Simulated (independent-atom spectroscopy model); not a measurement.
Model calculation of the angle-resolved photoelectron peak ratio of a uniform film on a substrate, with effective attenuation lengths from TPP-2M inelastic mean free paths (nominal band gaps) corrected for elastic scattering by the single-scattering albedo, Dirac-Hartree-Slater cross sections, magic-angle geometry in the dipole approximation. Angles are from the surface normal. Film CdTe (5.28 g/cm³) on GaAs (5.32 g/cm³), photon energy 5414.7 eV, peaks Te 2p3/2 (film) and As 2p3/2 (substrate).

Attenuation lengths: 1.83 nm for the film peak in the film, 5.78 nm for the substrate peak in the film and 6.23 nm in the substrate.

**Question.** The model is R = R∞·[1 − exp(−d/(L_f cos θ))]/exp(−d/(L_s cos θ)), with L_f and L_s the lengths of the film and substrate peaks in the film, and R∞ = 1.220 the ratio of the two bulk signals. How thick is the film?

```
emission angle (°)  film/substrate ratio
                 0                 0.778
                10                 0.789
                20                 0.823
                30                 0.887
                40                 0.990
                45                  1.06
                50                  1.16
                55                  1.28
```

**Answer.** d = 1.3 nm. At normal emission 1 − exp(−d/L_f) = 0.509 and exp(−d/L_s) = 0.798, which gives R ≈ 0.778.
